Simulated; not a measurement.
A run. Input:

Input:
```yaml
crystal:
  lattice:
    - [7.7063339285, 0.0, 0.0]
    - [0.0, 14.7504111581, 0.0]
    - [0.0, 0.0, 7.7146144461]
  atoms:
    - { symbol: Y, position: [0.7494698204, 0.75, 0.4999242349] }
    - { symbol: Y, position: [0.2505301796, 0.25, 0.5000757651] }
    - { symbol: Y, position: [0.7505301796, 0.25, 0.9999242349] }
    - { symbol: Y, position: [0.2494698204, 0.75, 0.0000757651] }
    - { symbol: Y, position: [0.4219496939, 0.1108225297, 0.1665926077] }
    - { symbol: Y, position: [0.5780503061, 0.8891774703, 0.8334073923] }
    - { symbol: Y, position: [0.0780503061, 0.8891774703, 0.6665926077] }
    - { symbol: Y, position: [0.9219496939, 0.1108225297, 0.3334073923] }
    - { symbol: Y, position: [0.9219496939, 0.3891774703, 0.3334073923] }
    - { symbol: Y, position: [0.0780503061, 0.6108225297, 0.6665926077] }
    - { symbol: Y, position: [0.5780503061, 0.6108225297, 0.8334073923] }
    - { symbol: Y, position: [0.4219496939, 0.3891774703, 0.1665926077] }
    - { symbol: Y, position: [0.0794632465, 0.1110331969, 0.8336879338] }
    - { symbol: Y, position: [0.9205367535, 0.8889668031, 0.1663120662] }
    - { symbol: Y, position: [0.4205367535, 0.8889668031, 0.3336879338] }
    - { symbol: Y, position: [0.5794632465, 0.1110331969, 0.6663120662] }
    - { symbol: Y, position: [0.5794632465, 0.3889668031, 0.6663120662] }
    - { symbol: Y, position: [0.4205367535, 0.6110331969, 0.3336879338] }
    - { symbol: Y, position: [0.9205367535, 0.6110331969, 0.1663120662] }
    - { symbol: Y, position: [0.0794632465, 0.3889668031, 0.8336879338] }
    - { symbol: Ge, position: [0.3774560568, 0.25, 0.8722389913] }
    - { symbol: Ge, position: [0.6225439432, 0.75, 0.1277610087] }
    - { symbol: Ge, position: [0.1225439432, 0.75, 0.3722389913] }
    - { symbol: Ge, position: [0.8774560568, 0.25, 0.6277610087] }
    - { symbol: Ge, position: [0.1237773926, 0.25, 0.1281259616] }
    - { symbol: Ge, position: [0.8762226074, 0.75, 0.8718740384] }
    - { symbol: Ge, position: [0.3762226074, 0.75, 0.6281259616] }
    - { symbol: Ge, position: [0.6237773926, 0.25, 0.3718740384] }
    - { symbol: Ge, position: [0.2504101546, 0.0470653999, 0.5005452624] }
    - { symbol: Ge, position: [0.7495898454, 0.9529346001, 0.4994547376] }
    - { symbol: Ge, position: [0.2495898454, 0.9529346001, 0.0005452624] }
    - { symbol: Ge, position: [0.7504101546, 0.0470653999, 0.9994547376] }
    - { symbol: Ge, position: [0.7504101546, 0.4529346001, 0.9994547376] }
    - { symbol: Ge, position: [0.2495898454, 0.5470653999, 0.0005452624] }
    - { symbol: Ge, position: [0.7495898454, 0.5470653999, 0.4994547376] }
    - { symbol: Ge, position: [0.2504101546, 0.4529346001, 0.5005452624] }
kpoints:
  mp_grid: { grid: [6, 3, 6] }
hamiltonian:
  xc: r2scan
  pseudopotentials: { kind: paw }
scf:
  occupations: { method: gaussian, width: 0.05 }
relax:
  f_tol: 0.01
  max_steps: 60
  cell: { stress_tol: 0.008 }
output: { eigenvalues: true }
```

Output (shortened):

```
Pseudopotential: Y, paw, valence charge 11
Pseudopotential: Ge, paw, valence charge 14
Functional definition: r2SCAN
Crystal: 36 atoms, lattice volume = 876.933 Å³
Basis set: ecut = 500 eV, 22269 PW (Γ), exchange–correlation on 240×432×240 points (64 copies of the dense FFT grid, shifted against one another)
Bands: 267, of which v1, the nominal top of the filled ones, is band 222 counted from 1 (221 counted from 0)
Symmetry: 8 space group operations
Space group: Pnma (ITA 62), of the structure as read, at distance tolerance 9.6e-5 Å
k-points: 32 of 108
SCF 1 converged in 10 iterations: F = -146077.268150 eV  dr2 = 2.19e-8
relax step   1: F+E_penalty+E_count = -146077.26815006 eV  Δ(F+E_penalty+E_count) = +0.000e0 eV  max|allowed force component| = 8.228e-3 eV/Å  Δτ_max = 0.0000 Å  P = +0.003 GPa  Ω = 876.933 Å³  (10 SCF iters, dr2 threshold 1.00e-7 eV, accepted)
Crystal: 36 atoms, lattice volume = 876.924 Å³
SCF 2 converged in 9 iterations: F = -146077.268049 eV  dr2 = 5.00e-10
relax step   2: F+E_penalty+E_count = -146077.26804917 eV  Δ(F+E_penalty+E_count) = +1.009e-4 eV  max|allowed force component| = 1.168e-2 eV/Å  Δτ_max = 0.0026 Å  P = +0.001 GPa  Ω = 876.924 Å³  energy of the carried Pulay correction = +1.413e-6 eV  (9 SCF …
Crystal: 36 atoms, lattice volume = 876.949 Å³
Basis set: ecut = 500 eV, 22285 PW (Γ), exchange–correlation on 240×432×240 points (64 copies of the dense FFT grid, shifted against one another)
SCF 3 converged in 11 iterations: F = -146077.268264 eV  dr2 = 1.08e-12
relax step   3: F+E_penalty+E_count = -146077.26826427 eV  Δ(F+E_penalty+E_count) = -1.142e-4 eV  max|allowed force component| = 8.893e-4 eV/Å  Δτ_max = 0.0011 Å  P = -0.001 GPa  Ω = 876.949 Å³  energy of the carried Pulay correction = -4.788e-6 eV  (11 SCF iters, accepted)
Crystal: 36 atoms, lattice volume = 876.949 Å³
SCF 4 converged in 5 iterations: F = -146077.268269 eV  dr2 = 5.98e-12
relax step   4: F+E_penalty+E_count = -146077.26826904 eV  Δ(F+E_penalty+E_count) = -4.770e-6 eV  max|allowed force component| = 8.890e-4 eV/Å  Δτ_max = 0.0000 Å  P = -0.001 GPa  Ω = 876.949 Å³  stress off target by 1.18e-3 GPa  SCF on the basis re-selected …
SCF converged after 5 iterations
Stability not checked: this state was not tested for a lower state beside it, because too few of the mixer's solves of this state at the end of the SCF gave a …
Free energy (F): -146077.268269 eV
Harris-Foulkes:  -146077.268269 eV  (|F-HF|=0.00e0)
Internal energy: -146077.254567 eV  (E = F + TS)
E sigma→0 (E₀):  -146077.261418 eV
Entropy (-TS):   -0.013702 eV (-0.381 meV/atom)
Fermi energy:    10.650774 eV
--- Per-component energies (eV) ---
  E_band       = -4121.251978
  E_kinetic    = 7895.223068
  E_local      = -49424.623685  (includes V_loc(G=0)·N_el)
  E_nonlocal   = 7698.166852
  E_hartree    = 20578.175044
  E_xc         = -4490.484920
  E_vxc        = -5557.722296  (∫ρ·V_xc dr)
  E_paw        = -89371.267844  (= ΣΔE_a)
  E_vpaw       = -6191.315266  (= ΣTr[D̂ρ^β])
  E_aug_tail   = 0.000323  (compensation charges beyond the density's cutoff)
  E_vtau       = 302.668940  (kinetic-family band-sum trace: ∫τ·v_τ [+ j·A + Jᵃ·Aᵃ] dr)
  E_ewald      = -38941.992084
  E_core_change = -20.451321  (= ΣΔE_core)
  E_smearing   = -0.013702  (= −TS)
  E_closure    =  0.000000  (closes the sum)
  Σ components = -146077.268269   (vs F -146077.268269, Δ=0.00e0)
--- Forces (eV/Å), atoms counted from 1 ---
  atom   1  Y     -0.00017448     0.00000000    -0.00009876
  atom   2  Y      0.00017448     0.00000000     0.00009876
  atom   3  Y      0.00017448     0.00000000    -0.00009876
  atom   4  Y     -0.00017448     0.00000000     0.00009876
  atom   5  Y     -0.00011986     0.00024656    -0.00025025
  atom   6  Y      0.00011986    -0.00024656     0.00025025
  atom   7  Y      0.00011986    -0.00024656    -0.00025025
  atom   8  Y     -0.00011986     0.00024656     0.00025025
  atom   9  Y     -0.00011986    -0.00024656     0.00025025
  atom  10  Y      0.00011986     0.00024656    -0.00025025
  atom  11  Y      0.00011986     0.00024656     0.00025025
  atom  12  Y     -0.00011986    -0.00024656    -0.00025025
  atom  13  Y     -0.00053909     0.00027187     0.00033324
  atom  14  Y      0.00053909    -0.00027187    -0.00033324
  atom  15  Y      0.00053909    -0.00027187     0.00033324
  atom  16  Y     -0.00053909     0.00027187    -0.00033324
  atom  17  Y     -0.00053909    -0.00027187    -0.00033324
  atom  18  Y      0.00053909     0.00027187     0.00033324
  atom  19  Y      0.00053909     0.00027187    -0.00033324
  atom  20  Y     -0.00053909    -0.00027187     0.00033324
  atom  21  Ge    -0.00012249     0.00000000     0.00066061
  atom  22  Ge     0.00012249     0.00000000    -0.00066061
  atom  23  Ge     0.00012249     0.00000000     0.00066061
  atom  24  Ge    -0.00012249     0.00000000    -0.00066061
  atom  25  Ge     0.00024070     0.00000000    -0.00088901
  atom  26  Ge    -0.00024070     0.00000000     0.00088901
  atom  27  Ge    -0.00024070     0.00000000    -0.00088901
  atom  28  Ge     0.00024070     0.00000000     0.00088901
  atom  29  Ge     0.00002050     0.00032729    -0.00047242
  atom  30  Ge    -0.00002050    -0.00032729     0.00047242
  atom  31  Ge    -0.00002050    -0.00032729    -0.00047242
  atom  32  Ge     0.00002050     0.00032729     0.00047242
  atom  33  Ge     0.00002050    -0.00032729     0.00047242
  atom  34  Ge    -0.00002050     0.00032729    -0.00047242
  atom  35  Ge    -0.00002050     0.00032729     0.00047242
  atom  36  Ge     0.00002050    -0.00032729    -0.00047242
  max |Σ_I F_I| component: 5.42e-19 eV/Å
--- Stress (GPa, compression-positive) ---
       -0.001179       0.000000       0.000000
        0.000000       0.000294       0.000000
        0.000000       0.000000      -0.000727
  P = ⅓ Tr σ = -0.0005 GPa (-0.005 kbar)
--- Band table (eV; the first three rows and the last of 32) ---
  k-point 0: bands = ["-33.4990", "-33.4938", "-33.4860", "-33.4854", "-33.4834", "-33.4833", "-33.4822", "-33.4813", "-33.4781", "-33.4743", "-33.4702", "-33.4680", "-33.4671", "-33.4662", "-33.4648", "-33.4641", "-33.2305", "-33.2305", "-33.2275", …
  k-point 1: bands = ["-33.4981", "-33.4930", "-33.4864", "-33.4855", "-33.4839", "-33.4833", "-33.4829", "-33.4817", "-33.4779", "-33.4738", "-33.4695", "-33.4679", "-33.4674", "-33.4663", "-33.4654", "-33.4642", "-33.2303", "-33.2302", "-33.2277", …
  k-point 2: bands = ["-33.4954", "-33.4910", "-33.4881", "-33.4856", "-33.4853", "-33.4849", "-33.4834", "-33.4828", "-33.4761", "-33.4720", "-33.4701", "-33.4683", "-33.4671", "-33.4667", "-33.4661", "-33.4645", "-33.2297", "-33.2297", "-33.2282", …
  k-point 31: bands = ["-33.4880", "-33.4880", "-33.4877", "-33.4877", "-33.4863", "-33.4863", "-33.4860", "-33.4860", "-33.4704", "-33.4704", "-33.4702", "-33.4702", "-33.4677", "-33.4677", "-33.4675", "-33.4675", "-33.2289", "-33.2289", "-33.2289", …
--- Relaxed structure (3 steps of the walk, 2 accepted, 1 SCFs on fresh bases) ---
  F+E_penalty+E_count = -146077.26826904 eV   max|allowed force component| = 8.890e-4 eV/Å   (the final SCF, on the basis selected at the relaxed cell)
  cell:  # Å, volume = 876.9489 Å³
    - [7.70489745097403, 0.0, 0.0]
    - [0.0, 14.754267348144865, 0.0]
    - [0.0, 0.0, 7.714179921803603]
  atoms:
    - { symbol: Y, position: [0.749494607087907, 0.7499999999999999, 0.4999451714321834] }
    - { symbol: Y, position: [0.25050539291209295, 0.24999999999999994, 0.5000548285678165] }
    - { symbol: Y, position: [0.7505053929120931, 0.24999999999999994, 0.9999451714321835] }
    - { symbol: Y, position: [0.24949460708790705, 0.7499999999999999, 5.482856781654923e-5] }
    - { symbol: Y, position: [0.42190540348901895, 0.1107587376975621, 0.16655459069728207] }
    - { symbol: Y, position: [0.578094596510981, 0.8892412623024378, 0.833445409302718] }
    - { symbol: Y, position: [0.07809459651098104, 0.8892412623024378, 0.666554590697282] }
    - { symbol: Y, position: [0.921905403489019, 0.1107587376975621, 0.333445409302718] }
    - { symbol: Y, position: [0.921905403489019, 0.3892412623024378, 0.333445409302718] }
    - { symbol: Y, position: [0.07809459651098104, 0.6107587376975618, 0.666554590697282] }
    - { symbol: Y, position: [0.578094596510981, 0.6107587376975618, 0.833445409302718] }
    - { symbol: Y, position: [0.42190540348901895, 0.3892412623024378, 0.16655459069728207] }
    - { symbol: Y, position: [0.0794483527279859, 0.11095647363552594, 0.8337049772830064] }
    - { symbol: Y, position: [0.920551647272014, 0.8890435263644738, 0.16629502271699353] }
    - { symbol: Y, position: [0.42055164727201416, 0.8890435263644738, 0.33370497728300647] }
    - { symbol: Y, position: [0.5794483527279859, 0.11095647363552594, 0.6662950227169935] }
    - { symbol: Y, position: [0.5794483527279859, 0.3890435263644739, 0.6662950227169935] }
    - { symbol: Y, position: [0.42055164727201416, 0.6109564736355259, 0.33370497728300647] }
    - { symbol: Y, position: [0.920551647272014, 0.6109564736355259, 0.16629502271699353] }
    - { symbol: Y, position: [0.0794483527279859, 0.3890435263644739, 0.8337049772830064] }
    - { symbol: Ge, position: [0.37749425964505934, 0.24999999999999994, 0.8722620718106103] }
    - { symbol: Ge, position: [0.6225057403549407, 0.7499999999999999, 0.1277379281893896] }
    - { symbol: Ge, position: [0.12250574035494063, 0.7499999999999999, 0.37226207181061044] }
    - { symbol: Ge, position: [0.8774942596450594, 0.24999999999999994, 0.6277379281893896] }
    - { symbol: Ge, position: [0.12367659943688498, 0.24999999999999994, 0.128074904019719] }
    - { symbol: Ge, position: [0.8763234005631151, 0.7499999999999999, 0.8719250959802809] }
    - { symbol: Ge, position: [0.3763234005631151, 0.7499999999999999, 0.628074904019719] }
    - { symbol: Ge, position: [0.623676599436885, 0.24999999999999994, 0.371925095980281] }
    - { symbol: Ge, position: [0.25039317817135864, 0.04710414408818211, 0.5005050766104042] }
    - { symbol: Ge, position: [0.7496068218286415, 0.9528958559118176, 0.49949492338959556] }
    - { symbol: Ge, position: [0.24960682182864138, 0.9528958559118176, 0.0005050766104043325] }
    - { symbol: Ge, position: [0.7503931781713588, 0.04710414408818211, 0.9994949233895957] }
    - { symbol: Ge, position: [0.7503931781713588, 0.4528958559118177, 0.9994949233895957] }
    - { symbol: Ge, position: [0.24960682182864138, 0.5471041440881821, 0.0005050766104043325] }
    - { symbol: Ge, position: [0.7496068218286415, 0.5471041440881821, 0.49949492338959556] }
    - { symbol: Ge, position: [0.25039317817135864, 0.4528958559118177, 0.5005050766104042] }
```

Cost: very roughly 90 core-minutes on shared cores.

The workflow started from a Materials Project entry (that database holds measured and hypothetical structures alike); the Crystallography Open Database files this formula in space group No. 62, but the cells were not matched. Its standing as an ambient phase is unchecked. The cell was relaxed with r²SCAN under the symmetry of its start; its stability against distortions is not shown here. The run is not spin-polarised. Spin–orbit coupling is left out wherever it is not named.

Potentials: the later of the program's two PAW sets.

The program is a plane-wave DFT code.
